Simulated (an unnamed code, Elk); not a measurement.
Core-level binding energy of Ba in elemental Ba

```xyz
2
Lattice="5.0250 0.0000 0.0000 0.0000 5.0250 0.0000 0.0000 0.0000 5.0250" Properties=species:S:1:pos:R:3 pbc="T T T"
Ba    0.0000    0.0000    0.0000
Ba    2.5125    2.5125    2.5125
```

The cell is held at a set volume and isn't relaxed, so it needn't be at zero pressure.

Level of theory: DFT with PBE, scalar-relativistic, in Elk 11.2.3 (with local patches); a Γ-centred 5×5×5 k mesh, Fermi–Dirac smearing of 0.082 eV, R·Kmax = 7, lmax = 8, sphere radii Ba 3.08 bohr, no spin polarisation. all-electron APW+lo with Dirac cores.

Spin–orbit coupling is left out of the bands (the Dirac cores keep it), which matters for the heavy atoms. Elk's basis wasn't converged run by run.

Part or all of an electron is taken from a core state of atom 1 (Ba) and put into the lowest empty bands, so the cell stays neutral. The hole repeats at 5.0 Å and is shared by both spins, which makes its energy higher than that of a spin-polarised hole, most of all for deep s shells.

```
         hole  ground-state level below the Fermi level (eV)  ΔE per electron (eV)  level below the new Fermi level (eV)  valence charge drawn into the sphere (e)
0.50 in 3p3/2                                        1019.95               1029.73                               1039.70                                         ?
1.00 in 3p3/2                                        1019.95               1039.07                               1055.63                                     0.832
1.00 in 3p1/2                                        1093.75               1113.96                               1131.66                                     0.831
```

(1) What belongs in the row "0.50 in 3p3/2", column "valence charge drawn into the sphere (e)"?

(2) Which two entries should agree by Slater's transition-state argument, and do they?

(3) What spin–orbit splitting do the two whole holes give?

(4) What does the unnamed code give on PAW files with a hole dataset, in the same cell and mesh (cutoff 420 eV, files made under PBE, valence with spin)?

Results:

(1) 0.338.

(2) The level at half a hole and the energy of the whole hole: 1039.70 against 1039.07 eV, a difference of 0.63 eV. The whole hole costs 19.1 eV more than the depth of the ground-state level.

(3) 74.89 eV, against 73.80 eV between the ground-state levels.

(4) 3p 1062.92 eV. For p, d and f shells these are weighted means of the spin–orbit lines, which lie above the line of higher j. The two programs treat the hole's spin and the core's relativity in different ways, so their absolute values needn't agree.

Wall time of the runs with 2 atoms in the input: unnamed code, 24 s. They ran on one thread of Arm Neoverse N1. The times give a sense of scale. The hosts were shared, so the times are rough. The unnamed code was a development build.
